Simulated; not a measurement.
Polymorphs of TlI, each relaxed with r²SCAN+D4 in a plane-wave PAW code:

A: Cmcm
a = 4.635 Å, b = 12.987 Å, c = 5.233 Å, α = 90.00°, β = 90.00°, γ = 90.00°

```
atom  site  symmetry       x       y       z
----  ----  --------  ------  ------  ------
Tl      4c       m2m  0.0000  0.3927  0.2500
I       4c       m2m  0.0000  0.1362  0.2500
```

B: CsCl type (Pm-3m)
a = b = c = 4.2454 Å, α = β = γ = 90.00°

```
atom  site  symmetry       x       y       z
----  ----  --------  ------  ------  ------
Tl      1a      m-3m  0.0000  0.0000  0.0000
I       1b      m-3m  0.5000  0.5000  0.5000
```

Problem. Rank these by energy per atom at 0 K (lowest first), as r²SCAN+D4 gives it.

Solution. A (+0 meV/atom), B (+4 meV/atom)

Problem. Give each one's gap.

Solution. A 2.49 eV; B 2.07 eV.

Standing as an ambient phase not checked: A; B. All cells were relaxed under the symmetry of their starts (and spin orders); stability against distortions was not tested throughout. Spin–orbit coupling is left out wherever it is not named.

Energies hold the estimated change up to a 700 eV cutoff; steps of a few meV lie near the error of the meshes.

Potentials: the later of the program's two PAW sets.
